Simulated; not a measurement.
## How much do the gradients of Mg2CrIn3S8 depend on the method?

Cell: a Materials Project structure (computed, not necessarily an observed phase), ions relaxed with PBE at fixed cell.

Space group R-3m:H (No. 166); a = 7.5979, c = 18.4954 Å, γ = 120.00°.

| site | Wyckoff | site symmetry | x | y | z |
| --- | --- | --- | --- | --- | --- |
| Mg | 6c | 3m | 0.0000 | 0.0000 | 0.8745 |
| Cr | 3b | -3m | 0.0000 | 0.0000 | 0.5000 |
| In | 9e | .2/m | 0.1667 | 0.8333 | 0.3333 |
| S7 | 18h | .m | 0.1510 | 0.8490 | 0.5791 |
| S9 | 6c | 3m | 0.0000 | 0.0000 | 0.2575 |

One atom of each set is listed; the run and its k-mesh use a cell of 14 atoms with edges of 7.57, 7.57, 7.57 Å.

First run. Method: Kohn–Sham DFT, PBE, plane waves and PAW, scalar-relativistic, collinear spin, 420 eV cutoff, Γ-centred 5×5×5 k-points, Fermi–Dirac smearing 0.02 eV. Start moments as typed (μB): 3 on each Cr, none on the rest.

| site | V_zz (10²¹ V/m²) | η | m (μB) |
| --- | --- | --- | --- |
| Mg | 0.18 | 0.00 | 0.00 |
| Cr | -0.50 | 0.00 | 2.71 |
| In | 2.77 | 0.63 | 0.01 |
| S7 | 1.62 | 0.09 | -0.03 |
| S9 | -0.62 | 0.00 | 0.03 |

Second run. The same atoms and settings, except that a Hubbard term is added (U = 2.5 eV on Cr d).

(1) Given the first result, estimate the second.

Answers

(1) 

```tsv
site	V_zz	η	change of V_zz	m (μB)
Mg	0.19	0.00	+0.01	0.00
Cr	-0.52	0.00	-0.02	2.90
In	2.93	0.54	+0.16	0.01
S7	1.76	0.11	+0.14	-0.05
S9	-0.61	0.00	+0.01	0.02
```

The largest change of V_zz is on In, from 2.77 to 2.93. In per cent, |V_zz| changes by +6 on In, -3 to +9 on S (all sites that start above 0.5). The absolute magnetisation of the cell goes from 3.6 to 3.9 μB.

All moments are parallel here, as the start or the cell imposes; many such compounds order antiparallel, where fields and spin densities carried over to other atoms largely cancel. The magnetic order is the one that the run reached from its start moments, not necessarily the measured one.
For the first run: Without spin–orbit coupling (the program notes it for In) the gradients can shift by some per cent, and by up to a factor of two, as the program warns.
For the second run: Without spin–orbit coupling (the program notes it for In) the gradients can shift by some per cent, and by up to a factor of two, as the program warns.

Timing: of two timed runs behind this (inputs of 14 atoms), the shorter needed 3.8 min of wall time and the longer 4.2 min, on one thread of Arm Neoverse V1. Launch command: `dft run input.yaml --threads 1 --pin off --max-ram 3072MiB --backend cpu --events-out ev --progress --plain --runs-dir out`. The hosts were shared with other jobs. The program was a development build.
